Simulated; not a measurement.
In DFT-PBE with PAW potentials, P2Pd in the monoclinic phase (C2/c; P on 8f, Pd on 4c) relaxes to a = 6.939 Å, b = 5.892 Å, c = 5.912 Å, β = 121.7°. Pd has 4 nearest neighbours from 2.36 Å (square planar). Against the elements it lies at -0.47 eV/atom, with no fitted shifts.

The Kohn–Sham gap is 0.35 eV (indirect).

The first step of the workflow began from a Materials Project structure, measured or hypothetical; the Crystallography Open Database copy checked does not list it. Whether it is the stable phase at ambient conditions was not checked. The PBE relaxation kept the symmetry of its start; whether a distortion lowers the energy is not shown. No spin polarisation was allowed. The references are the lowest solids computed at this level, not always the standard phases. Scalar-relativistic: spin–orbit coupling is off unless named, which matters more the heavier the elements.

Potentials: the later of the program's two PAW sets.
